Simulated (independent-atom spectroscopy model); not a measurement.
Ba₃ErRuIrO₉: ion backscattering

Material: Ba₃ErRuIrO₉, density 7.543 g/cm³ (from a DFT-relaxed cell). Simulated ion backscattering from a thin film (Rutherford cross sections with L'Ecuyer screening, mean atomic weights, no energy loss or resonances); ideal resolution, and atoms about as light as the ion give no peak.

Conditions: 2 MeV ⁴He ions, scattering angle 150°.

```
energy (keV)  assignment  relative intensity  kinematic factor  cross section (b/sr)
         770           O                 5.5            0.3848                0.0850
        1725          Ru                20.6            0.8625                  2.85
        1794          Ba               100.0            0.8969                  4.61
        1829          Er                49.0            0.9145                  6.78
        1850          Ir                62.7            0.9252                  8.68
```

Problem. How do the shares of the listed intensity compare with the atomic fractions?

Solution. Ba: 42.0 % of the intensity, 20.0 % of the atoms; Ir: 26.4 % of the intensity, 6.7 % of the atoms; Er: 20.6 % of the intensity, 6.7 % of the atoms; Ru: 8.7 % of the intensity, 6.7 % of the atoms; O: 2.3 % of the intensity, 60.0 % of the atoms. The Rutherford cross section grows roughly as Z².
